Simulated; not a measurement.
## Stress against strain in Si2W

```
CELL_PARAMETERS angstrom
-1.60600 1.60600 3.94000
1.60600 -1.60600 3.94000
1.60600 1.60600 -3.94000
ATOMIC_POSITIONS crystal
Si 0.33300 0.33300 0.00000
Si 0.66700 0.66700 0.00000
W 0.00000 0.00000 0.00000
```

Atom numbers follow the list: Si1, Si2, W3.

The geometry is COD entry 1010283, unchecked; take it as a test cell. It differs from other determinations.

Spin–orbit coupling is left out, though it moves levels of the heavy atoms by tenths of an eV or more.

Method: DFT, PBEsol, all-electron LAPW, scalar-relativistic.

Settings: a Γ-centred 18×18×18 k mesh, Fermi–Dirac smearing of 0.03 eV, basis error target 0.5 meV/atom, no spin polarisation.

The strain is applied along the Cartesian axes of the cell as listed (the other components stay zero). Fractional coordinates are held (clamped ions).

σ is the change of stress from the unstrained cell, whose pressure is -3.56 GPa (positive in compression); in σ tension is positive, so slopes are stress–strain coefficients at that pressure. In a metal the k mesh adds noise.

Only quantities that a quadratic follows smoothly over the whole series are listed; rougher ones are left out.

```
    εzz  σzz (GPa)  σxx (GPa)
-0.0200     -11.58      -1.94
 0.0000       0.00       0.00
 0.0100       4.97       0.92
 0.0200       9.50       1.81
```

(1) Fit the series and read off the stiffness at zero strain.

(2) One run, at εzz = -0.0100, is withheld. Predict its row.

Results:

(1) Least-squares fits y = p0 + p1 x + p2 x² to the rows give σzz (GPa): p1 = 527, p2 = -2600; σxx (GPa): p1 = 93.7, p2 = -160. So C33 = 527 GPa and C13 = 94 GPa, for these axes.

(2) The fits give -5.54, -0.95; the run gave -5.53, -0.95.

Run times: 5 timed runs behind this (inputs of 3 atoms) needed 3.7 to 4.1 min of wall time each (median 4.1 min), on one thread of Arm Neoverse V1 or Intel Xeon Platinum 8259CL (Skylake/Cascade Lake). Launch command: `dft run input.yaml --threads 1 --pin off --max-ram 4096MiB --backend cpu --events-out ev --progress --plain --runs-dir out`. The hosts were shared with other jobs. The program was a development build.
